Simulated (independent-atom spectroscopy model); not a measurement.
# CaH₁₂Cl₂O₆: electron backscattering and penetration

Material: CaH₁₂Cl₂O₆, density 1.677 g/cm³ (from a DFT-relaxed cell). Monte Carlo simulation with 6000 electron tracks, free-atom Dirac elastic cross sections and the Joy-Luo stopping power; no straggling, secondaries or channelling.

Input settings:

```yaml
task: "sem"
elements: ["Ca", "H", "Cl", "O"]
counts: [1, 12, 2, 6]
density: 1.677   # g/cm^3
beam_energy: [3, 7, 30]   # keV
tilt: 60   # deg
```

Beam tilt 60° from the normal.

```csv
beam (keV),backscatter coefficient,mean exit energy / beam energy,depth holding 99 % of tracks (nm),median deposition depth (nm),radius holding 90 % of exits (nm)
3,0.34,0.67,170,43,130
7,0.34,0.70,700,190,520
30,0.35,0.70,8500,2400,6600
```

Run: 0.98 s of CPU time on 1 thread of Intel(R) Xeon(R) Processor @ 2.60GHz (shared host), peak memory 0.87 GiB.
